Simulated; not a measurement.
Relaxed-ion elastic tensor of PbS (zinc blende, F-43m) in GPa (Voigt order), the unnamed program at the PBEsol level (PAW); density 5.67 g/cm³, 35.02 Å³ per atom.

```json
[
 {"": "1", "1": "40.5", "2": "38.1", "3": "38.1", "4": "0.0", "5": "0.0", "6": "0.0"},
 {"": "2", "1": "38.1", "2": "40.5", "3": "38.1", "4": "0.0", "5": "0.0", "6": "0.0"},
 {"": "3", "1": "38.1", "2": "38.1", "3": "40.5", "4": "0.0", "5": "0.0", "6": "0.0"},
 {"": "4", "1": "0.0", "2": "0.0", "3": "0.0", "4": "-7.6", "5": "0.0", "6": "0.0"},
 {"": "5", "1": "0.0", "2": "0.0", "3": "0.0", "4": "0.0", "5": "-7.6", "6": "0.0"},
 {"": "6", "1": "0.0", "2": "0.0", "3": "0.0", "4": "0.0", "5": "0.0", "6": "-7.6"}
]
```

Is the crystal mechanically stable?

No: the smallest eigenvalue of C is -7.6 GPa.

The start of the workflow was typed in or built on a structure type; neither database checked (COD, Materials Project) lists it. It is not the phase usual at ambient conditions (space group No. 225). The cell was relaxed with PBEsol under the symmetry of its start. At this level the phase is mechanically unstable. Spin–orbit coupling is left out wherever it is not named.

Potentials: the earlier of the program's two PAW sets. The files were generated under PBE; for other functionals the program regenerates the frozen cores, and for LDA and PBEsol the local potential too.
